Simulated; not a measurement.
# AlN, first-principles data

AlN:
```xyz
2
Lattice="0.0000 2.0152 2.0152 2.0152 0.0000 2.0152 2.0152 2.0152 0.0000" Properties=species:S:1:pos:R:3 pbc="T T T"
Al     2.0152     2.0152     2.0152
N      0.0000     0.0000     0.0000
```

Space group Fm-3m (No. 225), rock salt; conventional cell a = 4.0304 Å, b = 4.0304 Å, c = 4.0304 Å, α = 90.00°, β = 90.00°, γ = 90.00°.

Method: plane-wave PAW HSE06. Structure relaxed to zero pressure with the same functional. Other levels are named where they apply.

Cell and energy:

```
Quantity             Result
---------------  ----------
Volume per atom     8.18 Å³
Density          4.16 g/cm³
```

Electronic structure:

```
Quantity                                                       Result
----------------------------------------  ---------------------------
Band gap                                           6.14 eV (indirect)
Valence-band maximum                                             at Γ
Conduction-band minimum                   at X (3 equivalent valleys)
Smallest direct gap on the standard path                      7.35 eV
```

Mechanics:

```
Property                             Result
----------------------------------  -------
Bulk modulus (Birch–Murnaghan fit)  280 GPa
Pressure derivative B′                  3.9
```

Charges:

```
Quantity                                       Result
--------------------------------  -------------------
Bader charges                     Al +2.53, N -2.53 e
```

This is a known high-pressure phase of the composition, computed here at zero pressure and temperature. The cell was relaxed with HSE06 under the symmetry of its start; its stability against distortions is not shown here. A generated tenorite-type cell collapsed to rock salt in a PBEsol relaxation before the HSE06 one; the final volume differs by -34 % from that of the tenorite-type cell. The hybrid was solved on a coarse mesh, the path and, where they were found, the r²SCAN edge points; its band edges are the extreme levels among these.

Potentials: the later of the program's two PAW sets.
